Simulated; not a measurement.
Two states of MnS

```
CELL_PARAMETERS angstrom
2.54691 2.54691 0.00000
-2.54691 2.54691 0.00000
0.00000 0.00000 5.09381
ATOMIC_POSITIONS crystal
Mn 0.00000 0.00000 0.00000
Mn 0.50000 0.50000 0.50000
S 0.00000 0.00000 0.50000
S 0.50000 0.50000 0.00000
```

The numbers come from plane-wave PAW DFT: PBE, 420 eV, 5×5×4 (shifted by 0.5, 0.5, 0 steps) k points, fermi-dirac occupations (width 0.0588 eV). Nothing was relaxed.

State A: Mn1 up, Mn2 up (collinear spin). State B: Mn1 up, Mn2 down (collinear spin).

Q: Which state is lower, and how do they differ?

A: State B is lower by 22.2 meV an atom at zero smearing; in free energy at this smearing B lies -19.5 meV an atom from A.

| state | free energy (meV/atom) | largest moment in a small sphere (μB) | net moment (μB/cell) | gap on mesh (eV) | pressure (GPa) | largest force (eV/Å) |
| --- | --- | --- | --- | --- | --- | --- |
| A | 19.5 | 3.98 | 8.87 | metal | -0.5 | 0.00 |
| B | 0.0 | 4.01 | 0.00 | metal | 0.2 | 0.00 |

Origin: a known structure type with other elements, at an estimated volume, so it need not be a known compound. Caveats: semilocal functionals often miss the gap of such magnets; the k mesh is coarse if the cell is a metal.

Of two timed runs behind this (inputs of 4 atoms), the shorter needed 48 s of wall time and the longer 57 s, on one thread (processor not recorded). The program was a development build.
